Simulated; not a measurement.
CaF₂ in space group Pmc2_1 (No. 26; Ca on 2a, F on 2b, F on 2a) under volume change, the unnamed program at the LDA level (PAW), shape and atoms relaxed at each volume.

```tsv
V (Å³/atom)	E − E(relaxed) (meV/atom)	P (GPa)	gap on the k-mesh (eV)
12.013	?	?	?
12.409	13.4	5.67	6.33
12.805	3.2	2.64	6.31
13.201	0.0	0.00	6.27
13.597	2.9	-2.29	6.22
13.993	?	?	?
14.389	23.7	-5.94	6.09
```

Task: Fill in the missing entries.

Result: 
- 12.013, E − E(relaxed) (meV/atom): 31.6
- 12.013, P (GPa): 9.16
- 12.013, gap on the k-mesh (eV): 6.34
- 13.993, E − E(relaxed) (meV/atom): 11.0
- 13.993, P (GPa): -4.25
- 13.993, gap on the k-mesh (eV): 6.16

Task: What does a third-order Birch–Murnaghan fit give for V₀, B₀ and B′?

Result: V₀ = 13.20 Å³/atom, B₀ = 81.3 GPa, B′ = 3.8.

Task: How does the gap respond to pressure near equilibrium?

Result: dE_g/d ln V ≈ -1.4 eV, so dE_g/dP = −(dE_g/d ln V)/B₀ ≈ 18 meV/GPa (for the gap sampled on this mesh).

The first step of the workflow began from a Materials Project structure, measured or hypothetical; the Crystallography Open Database copy checked does not list it. It is not the phase usual at ambient conditions (space group No. 225). Symmetry was held in the LDA relaxation; whether a distortion lowers the energy is not shown.

Potentials: the earlier of the program's two PAW sets. The files were generated under PBE; for other functionals the program regenerates the frozen cores, and for LDA and PBEsol the local potential too.
